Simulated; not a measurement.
ZrTiB₄ in space group Pmmm (No. 47; Ti on 1a, B on 2t, B on 2r, Zr on 1d) at seven volumes, the unnamed program at the PBEsol level (PAW), shape and atoms relaxed at each. One row is withheld.

| V (Å³/atom) | P (GPa) |
|---|---|
| 8.445 | 28.76 |
| 8.724 | 17.72 |
| 9.002 | 8.20 |
| 9.281 | 0.00 |
| 9.559 | ? |
| 9.838 | -13.19 |
| 10.116 | -18.45 |

**Question.** Fit the shown pressures and predict the withheld one.

**Answer.** Third-order Birch–Murnaghan: P = (3/2)B₀(x^(7/2) − x^(5/2))[1 + (3/4)(B′ − 4)(x − 1)] with x = (V₀/V)^(2/3). Least squares on the six rows gives V₀ = 9.281 Å³/atom, B₀ = 253.5 GPa, B′ = 3.91. At V = 9.559, x = 0.9805 and P = -7.06 GPa. The run itself gave -7.08 GPa.

The start of the workflow was typed in or built on a structure type; neither database checked (COD, Materials Project) lists it. Its standing as an ambient phase is unchecked. The cell was relaxed with PBEsol under the symmetry of its start; its stability against distortions is not shown here. No spin polarisation was allowed.

Potentials: the earlier of the program's two PAW sets. The files were generated under PBE; for other functionals the program regenerates the frozen cores, and for LDA and PBEsol the local potential too.
